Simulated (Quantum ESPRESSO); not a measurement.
```
BN
1.0
    2.46750     0.00000     0.00000
   -1.23375     2.13692     0.00000
    0.00000     0.00000    13.00000
B N
1 1
Cartesian
  0.00000   0.00000   0.00000
  0.00000   1.42461   0.00000
```

The PBEsol cell relaxed from Materials Project entry mp-685145 was given a biaxial strain of -1.5 % in the plane, and the atoms were relaxed again, with the Coulomb interaction truncated along z.

### Question
What does PBEsol (pw.x of Quantum ESPRESSO, ONCV potentials, without SOC) give for the electronic structure near the Fermi level?

### Answer
The PBEsol gap is direct, 4.77 eV at K. The valence-band maximum lies 5.83 eV below the vacuum level.
